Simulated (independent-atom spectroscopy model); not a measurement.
**X-ray reflectivity of La₂O₃ / GaAs**

Calculated: specular X-ray reflectivity by Parratt recursion with Névot-Croce roughness and Henke factors; no beam divergence or background; θ is the grazing angle of incidence, not 2θ. Photon energy 10000 eV; layers from the top.

```tsv
layer	density (g/cm³)	thickness (nm)	roughness of its top (nm)
La₂O₃	6.02	26.8	0.7
GaAs	5.32	substrate	0.85
```

| θ (°) | log₁₀ R |
| --- | --- |
| 0.08 | -0.03 |
| 0.11 | -0.04 |
| 0.14 | -0.06 |
| 0.17 | -0.07 |
| 0.2 | -0.10 |
| 0.23 | -0.15 |
| 0.26 | -0.33 |
| 0.29 | -0.85 |
| 0.32 | -1.12 |
| 0.35 | -1.37 |
| 0.38 | -1.75 |
| 0.41 | -1.80 |
| 0.44 | -1.93 |
| 0.47 | -2.24 |
| 0.5 | -2.38 |
| 0.53 | -2.37 |
| 0.56 | -2.53 |
| 0.59 | -2.81 |
| 0.62 | -2.88 |
| 0.65 | -2.86 |
| 0.68 | -3.00 |
| 0.71 | -3.26 |
| 0.74 | -3.33 |
| 0.77 | -3.30 |
| 0.8 | -3.41 |
| 0.83 | -3.65 |
| 0.86 | -3.76 |
| 0.89 | -3.72 |
| 0.92 | -3.79 |
| 0.95 | -4.00 |
| 0.98 | -4.15 |
| 1.01 | -4.13 |
| 1.04 | -4.17 |
| 1.07 | -4.34 |
| 1.1 | -4.53 |
| 1.13 | -4.54 |
| 1.16 | -4.55 |
| 1.19 | -4.68 |
| 1.22 | -4.88 |
| 1.25 | -4.94 |
| 1.28 | -4.94 |
| 1.31 | -5.03 |
| 1.34 | -5.22 |
| 1.37 | -5.33 |
| 1.4 | -5.34 |
| 1.43 | -5.40 |
| 1.46 | -5.56 |
| 1.49 | -5.71 |
| 1.52 | -5.75 |
| 1.55 | -5.79 |
| 1.58 | -5.91 |
| 1.61 | -6.08 |
| 1.64 | -6.16 |
| 1.67 | -6.19 |
| 1.7 | -6.29 |
| 1.73 | -6.45 |
| 1.76 | -6.57 |
| 1.79 | -6.62 |
| 1.82 | -6.69 |
| 1.85 | -6.83 |

The reflectivity stays below one half from 0.26° on. Away from its ends the grid shows 4 minima deeper than 0.02 in log₁₀ R, and log₁₀ R is -6.8 at 1.85°.
